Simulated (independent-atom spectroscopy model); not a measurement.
Simulated: specular X-ray reflectivity by Parratt recursion with Névot-Croce roughness and Henke factors; no beam divergence or background; θ is the grazing angle of incidence, not 2θ. Photon energy 8047.8 eV (λ = 1.5406 Å).

**Question.** A film of CeO₂ lies on SiO₂ (density 2.2 g/cm³, roughness 0.36 nm). What thickness, density and surface roughness give this curve?

(θ (°), log₁₀ R): (0.070, -0.03), (0.090, -0.03), (0.110, -0.04), (0.130, -0.05), (0.150, -0.06), (0.170, -0.07), (0.190, -0.08), (0.210, -0.10), (0.230, -0.11), (0.250, -0.13), (0.270, -0.16), (0.290, -0.19), (0.310, -0.25), (0.330, -0.35), (0.350, -0.54), (0.370, -0.77), (0.390, -0.97), (0.410, -1.14), (0.430, -1.35), (0.450, -1.36), (0.470, -1.62), (0.490, -1.73), (0.510, -1.68), (0.530, -1.96), (0.550, -2.12), (0.570, -1.95), (0.590, -2.15), (0.610, -2.53), (0.630, -2.28), (0.650, -2.26), (0.670, -2.70), (0.690, -2.78), (0.710, -2.47), (0.730, -2.63), (0.750, -3.23), (0.770, -2.92), (0.790, -2.70), (0.810, -3.01), (0.830, -3.68), (0.850, -3.08)

**Answer.** The curve was made with thickness 52.7 nm, density 6.65 g/cm³ and roughness 0.95 nm. In a fit the fringe spacing fixes the thickness, the fringe contrast, and the critical angle where the film's is the higher one, the density, and the decay at high angle the roughness. Three successive clear minima on this grid, from 0.69° to 0.83°, give λ/(2Δsin θ) ≈ 63 nm without a refraction correction.
